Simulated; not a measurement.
CdIn2O4 (spinel, Fd-3m) at seven volumes, DFT-r²SCAN with PAW potentials, atoms relaxed at each in a fixed cubic cell. One row is withheld.

```json
[
 {"V (Å³/atom)": "12.658", "P (GPa)": "17.30", "gap on the k-mesh (eV)": "1.97"},
 {"V (Å³/atom)": "13.075", "P (GPa)": "10.53", "gap on the k-mesh (eV)": "1.83"},
 {"V (Å³/atom)": "13.492", "P (GPa)": "4.82", "gap on the k-mesh (eV)": "1.70"},
 {"V (Å³/atom)": "13.909", "P (GPa)": "0.00", "gap on the k-mesh (eV)": "1.57"},
 {"V (Å³/atom)": "14.327", "P (GPa)": "-4.07", "gap on the k-mesh (eV)": "1.44"},
 {"V (Å³/atom)": "14.744", "P (GPa)": "-7.51", "gap on the k-mesh (eV)": "1.32"},
 {"V (Å³/atom)": "15.161", "P (GPa)": "?", "gap on the k-mesh (eV)": "?"}
]
```

**Question.** Fit the shown pressures and predict the withheld one.

**Answer.** P = (3/2)B₀(x^(7/2) − x^(5/2))[1 + (3/4)(B′ − 4)(x − 1)] with x = (V₀/V)^(2/3). Least squares on the six rows gives V₀ = 13.909 Å³/atom, B₀ = 147 GPa, B′ = 4.63. At V = 15.161, x = 0.9442 and P = -10.38 GPa. The run itself gave -10.40 GPa.

**Question.** Do the same for the gap.

**Answer.** A parabola in y = ln(V/V₀) gives E_g = 1.57 + (-4.3)y + (0)y² eV; at y = 0.0862 that is 1.20 eV. The run gave 1.20 eV.

The r²SCAN relaxation kept the symmetry of its start. Scalar-relativistic: spin–orbit coupling is off unless named, which matters more the heavier the elements.

Potentials: the later of the program's two PAW sets.
